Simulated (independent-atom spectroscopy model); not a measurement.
# X-ray reflectivity of PbS / Si

Calculated: specular X-ray reflectivity by Parratt recursion with Névot-Croce roughness and Henke factors; no beam divergence or background; θ is the grazing angle of incidence, not 2θ. Photon energy 8047.8 eV; layers from the top.

| layer | density (g/cm³) | thickness (nm) | roughness of its top (nm) |
| --- | --- | --- | --- |
| PbS | 6.9 | 5.6 | 0.81 |
| Si | 2.33 | substrate | 0.39 |

(θ (°), log₁₀ R): (0.100, -0.03), (0.150, -0.05), (0.200, -0.08), (0.250, -0.32), (0.300, -0.52), (0.350, -0.71), (0.400, -0.90), (0.450, -1.11), (0.500, -1.33), (0.550, -1.57), (0.600, -1.83), (0.650, -2.13), (0.700, -2.47), (0.750, -2.90), (0.800, -3.48), (0.850, -4.34), (0.900, -4.23), (0.950, -3.75), (1.000, -3.53), (1.050, -3.43), (1.100, -3.41), (1.150, -3.44), (1.200, -3.51), (1.250, -3.62), (1.300, -3.76), (1.350, -3.93), (1.400, -4.15), (1.450, -4.41), (1.500, -4.72), (1.550, -5.05), (1.600, -5.29), (1.650, -5.28), (1.700, -5.15), (1.750, -5.05), (1.800, -4.99), (1.850, -4.97), (1.900, -4.99), (1.950, -5.04), (2.000, -5.11), (2.050, -5.21)

The reflectivity stays below one half from 0.25° on. Away from its ends the grid shows 2 minima deeper than 0.02 in log₁₀ R, and log₁₀ R is -5.2 at 2.05°.
